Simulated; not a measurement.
Crystals of one structure type (rock salt) and one family of elements, relaxed and computed with an electronic-structure code at the PBE level (PAW).

```json
[
 {"crystal": "LiF", "V (Å³/atom)": "8.41", "gap (eV)": "8.83"},
 {"crystal": "NaF", "V (Å³/atom)": "12.99", "gap (eV)": "6.09"},
 {"crystal": "LiCl", "V (Å³/atom)": "17.08", "gap (eV)": "6.26"},
 {"crystal": "KF", "V (Å³/atom)": "19.91", "gap (eV)": "5.96"},
 {"crystal": "NaCl", "V (Å³/atom)": "23.10", "gap (eV)": "5.00"},
 {"crystal": "NaI", "V (Å³/atom)": "34.79", "gap (eV)": "?"},
 {"crystal": "KI", "V (Å³/atom)": "46.31", "gap (eV)": "3.86"}
]
```

Task: Fit a straight line to E_g against V and predict the withheld value.

Result: Least squares on the 6 shown rows: E_g = -0.106 × V + (8.258), with a scatter of 0.79. For NaI this gives 4.57. The run itself gave 3.58, which is further from the line than the scatter.

All cells were relaxed under the symmetry of their starts (and spin orders); stability against distortions was not tested throughout. Scalar-relativistic: spin–orbit coupling is off unless named, which matters more the heavier the elements.

Potentials: the later of the program's two PAW sets.
